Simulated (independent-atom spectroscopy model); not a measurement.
Simulated: angle-resolved photoelectron peak ratio of a uniform film on a substrate, with effective attenuation lengths from TPP-2M inelastic mean free paths (nominal band gaps) corrected for elastic scattering by the single-scattering albedo, Dirac-Hartree-Slater cross sections, magic-angle geometry in the dipole approximation. Angles are from the surface normal. Film W (18.46 g/cm³) on SrTiO₃ (5.12 g/cm³), photon energy 1486.7 eV, peaks W 4d5/2 (film) and O 1s (substrate).

Attenuation lengths: 1.30 nm for the film peak in the film, 1.06 nm for the substrate peak in the film and 1.58 nm in the substrate.

Question: The model is R = R∞·[1 − exp(−d/(L_f cos θ))]/exp(−d/(L_s cos θ)), with L_f and L_s the lengths of the film and substrate peaks in the film, and R∞ = 3.265 the ratio of the two bulk signals. How thick is the film?

| emission angle (°) | film/substrate ratio |
| --- | --- |
| 0 | 13.3 |
| 10 | 13.7 |
| 20 | 15.2 |
| 30 | 18.4 |
| 40 | 24.8 |
| 45 | 30.7 |
| 50 | 40.1 |
| 55 | 56.8 |

Answer: d = 1.8 nm. At normal emission 1 − exp(−d/L_f) = 0.749 and exp(−d/L_s) = 0.184, which gives R ≈ 13.3.
